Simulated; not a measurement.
The relaxed structure here is a generated cell of TiC: the first start was made by placing the elements on the sites of a structure type, and the end was not matched to a known phase here, so it may be hypothetical. Known forms of TiC include space group No. 225.

One stationary structure of TiC. Space group I4₁/amd (No. 141), AFLOW prototype AB_tI8_141_a_b ("40", as in NbP). The numbers are results of PBEsol (plane waves to 420 eV, PAW, scalar-relativistic), not measurements.

```cif
data_C4Ti4
_chemical_formula_sum 'Ti4 C4'
_space_group_name_H-M_alt 'I41/amd :1'
_space_group_IT_number 141
_space_group_name_Hall 'I 4bw 2bw -1bw'
_cell_length_a 2.95520
_cell_length_b 2.95520
_cell_length_c 10.24716
_cell_angle_alpha 90.000
_cell_angle_beta 90.000
_cell_angle_gamma 90.000
loop_
_atom_site_label
_atom_site_type_symbol
_atom_site_symmetry_multiplicity
_atom_site_Wyckoff_symbol
_atom_site_fract_x
_atom_site_fract_y
_atom_site_fract_z
_atom_site_occupancy
Ti1 Ti 4 a 0.00000 0.00000 0.00000 1
C1 C 4 b 0.00000 0.00000 0.50000 1
```
(The calculation used a cell of 4 atoms; values per cell refer to that cell.)

* **Volume per atom**: 11.19 Å³
* **Band gap**: zero (metallic)
* **Density of states at the Fermi level**: about 0.45 states/eV/atom (0.05 eV Fermi–Dirac broadening, 22×22×22 k-mesh)
* **Shortest distances**: C–Ti 2.09 Å; Ti–Ti 2.96 Å; C–C 2.96 Å
* **k-mesh**: 22×22×22

Band energies at high-symmetry points (eV from the Fermi level; labels of this space group; no spin-orbit coupling), from −5 eV up to 1.5 eV:

```json
[
 {"point": "Γ", "energies": "-4.49 -0.93 -0.78 -0.50 0.71 0.71 0.88 0.88"},
 {"point": "X", "energies": "-2.33 -2.33 -2.13 -2.13 -0.89 -0.89 -0.09 -0.09"},
 {"point": "P", "energies": "-2.45 -2.45 -1.71 -1.71 -1.46 -1.46 0.38 0.38"},
 {"point": "N", "energies": "-3.86 -2.88 -2.46 -1.44 0.78"},
 {"point": "M", "energies": "-2.78 -2.78 -0.66 -0.66 0.67 0.67 1.05 1.05"},
 {"point": "S", "energies": "-4.42 -3.75 -2.85 -2.41 -1.71 0.73"},
 {"point": "S0", "energies": "-4.42 -3.75 -2.85 -2.41 -1.71 0.73"},
 {"point": "R", "energies": "-2.54 -2.54 -2.08 -2.08 -0.98 -0.98 0.01 0.01"}
]
```

No spin polarisation in the result.

The run could not lose the symmetry of its start: the end is stationary, and may be a saddle point rather than a minimum.

All atoms sit on sites fixed by symmetry, so only the cell could relax.
